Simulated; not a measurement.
Electric field gradients in InSe under strain

The cell is a COD entry, relaxed with PBE at fixed cell and then changed (z stretched by 3 %, ions relaxed).

```yaml
crystal:
  lattice:
    - [4.05000, 0.00000, 0.00000]
    - [-2.02500, 3.50740, 0.00000]
    - [0.00000, 0.00000, 17.43790]
  atoms:
    - { symbol: In, position: [0.33333, 0.66667, 0.16935] }
    - { symbol: In, position: [0.66667, 0.33333, 0.66935] }
    - { symbol: In, position: [0.33333, 0.66667, 0.33065] }
    - { symbol: In, position: [0.66667, 0.33333, 0.83065] }
    - { symbol: Se, position: [0.33333, 0.66667, 0.59561] }
    - { symbol: Se, position: [0.66667, 0.33333, 0.09561] }
    - { symbol: Se, position: [0.33333, 0.66667, 0.90439] }
    - { symbol: Se, position: [0.66667, 0.33333, 0.40439] }
```

Atoms are numbered from 1 in the order listed; like atoms form one site, named after its first atom.

Method: Kohn–Sham DFT, PBE, plane waves and PAW, scalar-relativistic, 420 eV cutoff, Γ-centred 13×13×3 k-points, Fermi–Dirac smearing 0.05 eV.

V_zz is the principal component of the electric field gradient with the largest magnitude, η = (V_xx − V_yy)/V_zz and C_Q = eQV_zz/h.

¹¹⁵In: I = 9/2, Q = 772.0 mb. Nuclear quadrupole moments: year-2017 set (Pyykkö).

| site | atoms (order as listed) | first shell | V_zz (10²¹ V/m²) | η | C_Q (MHz) |
| --- | --- | --- | --- | --- | --- |
| In | 1, 2, 3, 4 | 3 Se at 2.67 Å; also 1 In at 2.81 Å | -10.70 | 0.00 | -200 |
| Se | 5, 6, 7, 8 | 3 In at 2.67 Å | -6.92 | 0.00 | – |

An axis of threefold or higher order runs through In and Se, so V_zz lies along it and η is zero.

Se has no stable isotope with a ground-state quadrupole moment in the table, so no C_Q is given.

Without spin–orbit coupling (the program notes it for In) the gradients can shift by some per cent, and by up to a factor of two, as the program warns.

The relaxation (6 steps) took 94 s of wall time (93 s of CPU time) and 0.95 GiB at its peak, on 1 thread of Intel Xeon 6975P-C (Granite Rapids) (x86_64; 16 cores open to the job, memory cap 3.0 GiB, no GPU), a shared host with a load of 0.5 a core.
